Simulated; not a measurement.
## Is this BiSb2Se stable against decomposition?

Method: DFT PBE, scalar-relativistic, plane waves, PAW. All cells share a 420 eV cutoff and Γ-centred k meshes spaced at most about 0.3 Å⁻¹ (about 0.25 or finer for metals, 2π included). No spin polarisation.

Formation energies are uncorrected and refer to the elements' standard structures at the same level.

Temperature and zero-point effects are left out. Weakly bound directions are ill-defined at this level, which has no dispersion term (BiSb2Se P4/mmm, Bi2Se3 R-3m). Spin–orbit coupling, which can matter for Bi and Sb, is left out. In BiSb2Se P4/mmm an odd number of electrons in the primitive cell allows no gap without spin; a larger cell or a magnetic state could open one. The reference form of Se is held partly by dispersion forces, which this level lacks.

The competitors are the elements and 11 reference phases of this chemical system (from databases or known types, among them Bi2Se, Bi2Se3, Bi3Sb, Bi3Se4, Bi4Se3, Bi8Se9, BiSb, BiSe), relaxed at the same level; other known phases may be missing.

The candidate was reached from: CePd2Pt type (P4/mmm).

```yaml
crystal:
  lattice:
    - [4.28891, 0.00000, 0.00000]
    - [0.00000, 4.28891, 0.00000]
    - [0.00000, 0.00000, 6.16286]
  atoms:
    - { symbol: Sb, position: [0.50000, 0.00000, 0.50000] }
    - { symbol: Sb, position: [0.00000, 0.50000, 0.50000] }
    - { symbol: Bi, position: [0.00000, 0.00000, 0.00000] }
    - { symbol: Se, position: [0.50000, 0.50000, 0.00000] }
```

The lowest competing mixture at this composition:

```csv
phase,space group,source,share of atoms,ΔE_f (eV/atom)
Sb,-,element,0.4167,-0.0015
BiSb,R3m (No. 160),Materials Project,0.1667,-0.008
Bi2Se3,R-3m (No. 166),Materials Project,0.4167,-0.392
```

The lowest database cell of Sb (-0.0015) lies slightly below the reference, hence the non-zero entry.

**Question.** What are the hull's energy here, the candidate's formation energy and its margin?

**Answer.** The hull lies at -0.165 eV/atom, the weighted sum of the last column. The candidate has 0.193 eV/atom, which is 0.36 eV/atom above it. The candidate matches no cell in the subsets of the Crystallography Open Database and the Materials Project at hand. The margin is far too high for a likely synthesis. It holds Sb–Sb nets (shortest 3.03 Å).
